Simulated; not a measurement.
A scan (energy against volume; even scaling of the relaxed cell, symmetry kept) gave these values. Level of theory: r2SCAN (plane waves to 500 eV, PAW, scalar-relativistic).

The bulk modulus at fixed cell shape B₀ (third-order Birch-Murnaghan fit) comes out as 98.8 GPa and the pressure derivative B₀′ (fit) is 5.1. The equilibrium volume of the fit comes out as 22.64 Å³/atom.

Question: Of these crystals, all scanned alike, which one is it?
A) Cd (hcp, Mg type)
B) TaSiAs (space group P4/nmm)
C) LaReN₃ (space group R-3c)
D) BiPd (NiAs type)

Answer: D, BiPd (NiAs type). The others have, for the bulk modulus at fixed cell shape: TaSiAs 167 GPa, Cd 57.3 GPa, LaReN3 270 GPa

All were relaxed with their symmetry unable to fall. BiPd is run without spin polarisation. LaReN3 is run without spin polarisation. Spin-orbit coupling is left out. TaSiAs is run without spin polarisation. This structure of LaReN3 comes from the Materials Project and wasn't matched to a measured cell, so whether it has been observed is unchecked. With the shape held, the modulus is that of even scaling; a crystal free to change shape is softer.

(A scan under strain: stresses follow from slopes of the energy per volume, elastic moduli from its curvatures.)
